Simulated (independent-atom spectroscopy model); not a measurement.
RbEu₃F₁₀: electron backscattering and penetration

Material: RbEu₃F₁₀, density 5.592 g/cm³ (from a DFT-relaxed cell). Monte Carlo simulation with 6000 electron tracks, free-atom Dirac elastic cross sections and the Joy-Luo stopping power; no straggling, secondaries or channelling.

Beam tilt 0° from the normal.

```
beam (keV)  backscatter coefficient  mean exit energy / beam energy  depth holding 99 % of tracks (nm)  median deposition depth (nm)  radius holding 90 % of exits (nm)
        15                     0.34                            0.73                               1100                           320                                560
        20                     0.34                            0.72                               1700                           520                                910
        50                     0.36                            0.72                               7500                          2200                               4300
```

Run: 2.8 s of CPU time on 1 thread of Intel(R) Xeon(R) Processor @ 2.60GHz (shared host), peak memory 0.87 GiB.
